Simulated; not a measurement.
According to DFT-LDA with PAW potentials, ZnS in the rock salt structure (Fm-3m) relaxes to a = 4.966 Å. Zn has 6 nearest neighbours from 2.48 Å (octahedral); S has 6 nearest neighbours from 2.48 Å (octahedral). Against the elements it lies at -0.57 eV/atom, with no fitted shifts.

Electronic character: metallic (no gap).

An equation-of-state fit gives a bulk modulus of 108 GPa. The relaxed-ion elastic constants in GPa are C11 = 175, C12 = 74.3, C44 = 58.1. The elastic constants imply a Debye temperature near 430 K. The highest mode at Γ lies at 122 cm⁻¹.

This is a known high-pressure phase of the composition, computed here at zero pressure and temperature. Symmetry was held in the LDA relaxation; whether a distortion lowers the energy is not shown. As this level gives no gap, shear constants depend on the k-mesh and smearing (Fermi–Dirac, 0.1 eV here). As this level gives no gap, phonon frequencies hold no LO–TO term and depend on the k-mesh and smearing (Fermi–Dirac, 0.1 eV here). The references are the lowest solids computed at this level, not always the standard phases.

Potentials: the earlier of the program's two PAW sets. The files were generated under PBE; for other functionals the program regenerates the frozen cores, and for LDA and PBEsol the local potential too.
